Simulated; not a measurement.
A relaxation computed with an electronic-structure code, from input to last step.

```yaml
crystal:
  lattice:
    - [16.7, 0.0, 0.0]
    - [0.0, 9.2, 0.0]
    - [0.0, 0.0, 13.6]
  atoms:
    - { symbol: Hg, position: [0.5, 0.5, 0.5] }
    - { symbol: C, position: [0.6656568015, 0.5, 0.6042248624] }
    - { symbol: C, position: [0.3343431985, 0.5, 0.3957751376] }
    - { symbol: S, position: [0.5749140863, 0.5, 0.6533627287] }
    - { symbol: S, position: [0.4250859137, 0.5, 0.3466372713] }
    - { symbol: "N", position: [0.7312004328, 0.5, 0.5723841768] }
    - { symbol: "N", position: [0.2687995672, 0.5, 0.4276158232] }
basis:
  ecutwfc: 420
kpoints:
  mp_grid: { grid: [1, 1, 1] }
hamiltonian:
  xc: pbe
  dispersion: d3bj
scf:
  occupations: { method: gaussian, width: 0.01 }
output:
  forces: true
  eigenvalues: true
relax:
  adjacent_minimum: "off"
  f_tol: 0.01
  max_steps: 60
```

```bash
dft run input.yaml --threads 2 --pin off --max-ram 5120MiB --backend cpu --events-out ev --progress --plain --runs-dir out
```

Computed with DFT PBE+D3(BJ), scalar-relativistic, plane waves, PAW.

Of 5 frames 5 are shown, positions in Å and forces in eV/Å; the SCF threshold varies from step to step.

```xyz
7
Lattice="16.7000 0.0000 0.0000 0.0000 9.2000 0.0000 0.0000 0.0000 13.6000" Properties=species:S:1:pos:R:3:forces:R:3 pbc="T T T" step=1 free_energy_over_end_meV_per_atom=9.19
Hg    8.3500    4.6000    6.8000    0.0000    0.0000    0.0000
C    11.1165    4.6000    8.2175    1.1690    0.0000   -0.5640
C     5.5835    4.6000    5.3825   -1.1690    0.0000    0.5640
S     9.6011    4.6000    8.8857   -0.9780    0.0000   -0.0810
S     7.0989    4.6000    4.7143    0.9780    0.0000    0.0810
N    12.2110    4.6000    7.7844   -0.4810    0.0000    0.2120
N     4.4890    4.6000    5.8156    0.4810    0.0000   -0.2120
7
Lattice="16.7000 0.0000 0.0000 0.0000 9.2000 0.0000 0.0000 0.0000 13.6000" Properties=species:S:1:pos:R:3:forces:R:3 pbc="T T T" step=2 free_energy_over_end_meV_per_atom=1.62
Hg    8.3500    4.6000    6.8000    0.0000    0.0000    0.0000
C    11.0668    4.6000    8.1821    0.5940    0.0000   -0.2790
C     5.6332    4.6000    5.4179   -0.5940    0.0000    0.2790
S     9.5396    4.6000    8.8503   -0.5080    0.0000    0.2280
S     7.1604    4.6000    4.7497    0.5080    0.0000   -0.2280
N    12.1591    4.6000    7.7563   -0.0940    0.0000    0.0480
N     4.5409    4.6000    5.8437    0.0940    0.0000   -0.0480
7
Lattice="16.7000 0.0000 0.0000 0.0000 9.2000 0.0000 0.0000 0.0000 13.6000" Properties=species:S:1:pos:R:3:forces:R:3 pbc="T T T" step=3 free_energy_over_end_meV_per_atom=0.04
Hg    8.3500    4.6000    6.8000    0.0000    0.0000    0.0000
C    11.0720    4.6000    8.1782    0.0300    0.0000   -0.0310
C     5.6280    4.6000    5.4218   -0.0300    0.0000    0.0310
S     9.5272    4.6000    8.8536   -0.0200    0.0000    0.0320
S     7.1728    4.6000    4.7464    0.0200    0.0000   -0.0320
N    12.1635    4.6000    7.7544   -0.0180    0.0000    0.0100
N     4.5365    4.6000    5.8456    0.0180    0.0000   -0.0100
7
Lattice="16.7000 0.0000 0.0000 0.0000 9.2000 0.0000 0.0000 0.0000 13.6000" Properties=species:S:1:pos:R:3:forces:R:3 pbc="T T T" step=4 free_energy_over_end_meV_per_atom=0.01
Hg    8.3500    4.6000    6.8000    0.0000    0.0000    0.0000
C    11.0573    4.6000    8.1724   -0.0020    0.0000    0.0170
C     5.6427    4.6000    5.4276    0.0020    0.0000   -0.0170
S     9.5166    4.6000    8.8607    0.0010    0.0000   -0.0150
S     7.1834    4.6000    4.7393   -0.0010    0.0000    0.0150
N    12.1454    4.6000    7.7407    0.0040    0.0000   -0.0040
N     4.5546    4.6000    5.8593   -0.0040    0.0000    0.0040
7
Lattice="16.7000 0.0000 0.0000 0.0000 9.2000 0.0000 0.0000 0.0000 13.6000" Properties=species:S:1:pos:R:3:forces:R:3 pbc="T T T" step=5 free_energy_over_end_meV_per_atom=0.00
Hg    8.3500    4.6000    6.8000    0.0000    0.0000    0.0000
C    11.0627    4.6000    8.1745    0.0010    0.0000    0.0020
C     5.6373    4.6000    5.4255   -0.0010    0.0000   -0.0020
S     9.5203    4.6000    8.8582   -0.0010    0.0000    0.0000
S     7.1797    4.6000    4.7418    0.0010    0.0000    0.0000
N    12.1520    4.6000    7.7456   -0.0010    0.0000    0.0000
N     4.5480    4.6000    5.8544    0.0010    0.0000    0.0000
```

The run took 18 s on 2 threads of Arm Neoverse V2, with other jobs on the host, peak memory 1.1 GiB.

Spin–orbit coupling is left out, which can shift energies with elements as heavy as these.